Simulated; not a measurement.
An unreduced description of a crystal follows.

```cif
data_As3B3
_chemical_formula_sum 'As3 B3'
_space_group_name_H-M_alt 'P 1'
_space_group_IT_number 1
_cell_length_a 3.45873
_cell_length_b 3.45874
_cell_length_c 8.24236
_cell_angle_alpha 114.811
_cell_angle_beta 102.111
_cell_angle_gamma 60.000
loop_
_space_group_symop_operation_xyz
  'x, y, z'
loop_
_atom_site_label
_atom_site_type_symbol
_atom_site_fract_x
_atom_site_fract_y
_atom_site_fract_z
_atom_site_occupancy
As1 As 0.85525 0.02036 0.71415 1
As2 As 0.35525 0.85369 0.04748 1
As3 As 0.35525 0.68703 0.38081 1
B1 B 0.85525 0.52036 0.21415 1
B2 B 0.35525 0.18703 0.88081 1
B3 B 0.35525 0.35369 0.54748 1
```

Q: Determine the space group and list the independent atoms.

A: Hexagonal, point group 622, Pearson symbol hP6; the primitive cell holds 6 atoms. Sites, in one of the equivalent choices of origin:

Space group P6₄22 (No. 181); a = b = 3.459 Å, c = 7.482 Å, α = β = 90.00°, γ = 120.00°

```
atom  site  symmetry       x       y       z
----  ----  --------  ------  ------  ------
B       3c       222  0.5000  0.0000  0.0000
As      3d       222  0.5000  0.0000  0.5000
```

The structure was relaxed: PBE, not spin-polarised, no dispersion term. This is a model phase: the elements were set into a structure type, and it need not exist. (spglib and pymatgen; tolerance 0.01 Å.)
